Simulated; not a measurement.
GeSe (rock salt)

```yaml
crystal:
  lattice:
    - [0.00000, 2.78050, 2.78050]
    - [2.78050, 0.00000, 2.78050]
    - [2.78050, 2.78050, 0.00000]
  atoms:
    - { symbol: Ge, position: [0.00000, 0.00000, 0.00000] }
    - { symbol: Se, position: [0.50000, 0.50000, 0.50000] }
```

Grid over V/V₀ and (c/a)/(c/a)₀, subscript 0 meaning the relaxed cell; the conventional c axis lies along z; no internal relaxation.

Computed with PBEsol (plane waves to 420 eV, PAW, scalar-relativistic). k mesh 10×10×10 (Γ-centred), Fermi-Dirac smearing 0.05 eV. Stress and pressure are positive under compression. As the smearing reaches across the gap at some points, the response to shear is sensitive to the k mesh, so small differences along c/a are uncertain. GeSe was relaxed with its symmetry unable to fall. This structure of GeSe comes from the Materials Project and wasn't matched to a measured cell, so whether it has been observed is unchecked; the measured ambient cells at hand have space group No. 62.

At one point of the scan the stress tensor (GPa) is:

```
   -3.2      0.0      0.0
    0.0     -3.2      0.0
    0.0      0.0     -6.4
```

Which point is it?
A. V/V₀ = 1.000, (c/a)/(c/a)₀ = 1.053
B. V/V₀ = 1.080, (c/a)/(c/a)₀ = 1.027
C. V/V₀ = 1.027, (c/a)/(c/a)₀ = 1.080
D. V/V₀ = 1.000, (c/a)/(c/a)₀ = 1.027

B, V/V₀ = 1.080, (c/a)/(c/a)₀ = 1.027

(A scan under strain: stresses follow from slopes of the energy per volume, elastic moduli from its curvatures.)
